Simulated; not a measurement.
Data:

GaN:
```yaml
crystal:
  lattice:
    - [0.00000, 2.10968, 2.10968]
    - [2.10968, 0.00000, 2.10968]
    - [2.10968, 2.10968, 0.00000]
  atoms:
    - { symbol: N, position: [0.00000, 0.00000, 0.00000] }
    - { symbol: Ga, position: [0.50000, 0.50000, 0.50000] }
```

This is the PBEsol-relaxed structure.

Q: All from plane-wave PAW PBEsol, unless another level is named. Predict the zero-point energy.

A: 59.2 meV/atom.

Q: Give the Hill bulk and shear moduli.

A: 232 and 155 GPa.

Q: And the highest zone-centre frequency (without LO–TO term)?

A: 247 cm⁻¹.

Space group Fm-3m (rock salt). This is a known high-pressure phase of the composition, computed here at zero pressure and temperature. The cell was relaxed with PBEsol under the symmetry of its start; phonons on a q-mesh show no instability.

Potentials: the later of the program's two PAW sets.
